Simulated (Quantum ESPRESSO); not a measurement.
## Electric field gradients in Mg4Se3S (changed cell)

```yaml
crystal:
  lattice:
    - [5.44357, 0.00000, 0.00000]
    - [0.00000, 5.44357, 0.00000]
    - [0.00000, 0.00000, 5.44357]
  atoms:
    - { symbol: Mg, position: [0.00000, 0.00000, 0.00000] }
    - { symbol: S, position: [0.50000, 0.00000, 0.00000] }
    - { symbol: Mg, position: [0.00000, 0.50000, 0.50000] }
    - { symbol: Se, position: [0.50000, 0.50000, 0.50000] }
    - { symbol: Mg, position: [0.50000, 0.00000, 0.50000] }
    - { symbol: Se, position: [0.00000, 0.00000, 0.50000] }
    - { symbol: Mg, position: [0.50000, 0.50000, 0.00000] }
    - { symbol: Se, position: [0.00000, 0.50000, 0.00000] }
```
The cell was made here from a computed Materials Project entry: one of 4 Se replaced by S, cell and atoms relaxed (PBE without dispersion, pw.x of a modified build of Quantum ESPRESSO, symmetry kept). The parent is MgSe in Fm-3m; whether this form has been observed was not checked. The swapped cell is a model, not a known phase. Stability against distortions was not tested.

Convention: |Vzz| is the largest principal value, η_Q = (Vxx − Vyy)/Vzz, |C_Q| = |eQVzz/h|. Cores are frozen. Mg, Se had no test against all-electron runs. The structure is static (0 K, no zero-point motion).

Quadrupole moments taken as inputs (sizes, barn, from the tables of PySCF and pymatgen): ²⁵Mg 0.199, ³³S 0.0678.

Problem. What do the calculations give at each independent site (field gradients by a PBE PAW density (pw.x of Quantum ESPRESSO, JTH datasets) with the all-electron reconstruction of Petrilli and co-workers, 20 Ha, k-mesh 4×4×4 through Γ)?

Solution. 
```
site                 site symmetry  Vzz (10²¹ V/m²)   η_Q  ∣C_Q∣ (MHz)
-------------------  -------------  ---------------  ----  -----------
Mg1 (atoms 1, 5, 7)          4/mmm             0.30  0.00  1.43 (²⁵Mg)
S (atom 2)                    m-3m                0     –      0 (³³S)
Mg2 (atom 3)                  m-3m                0     –     0 (²⁵Mg)
Se (atoms 4, 6, 8)           4/mmm            -0.25  0.00            –
```
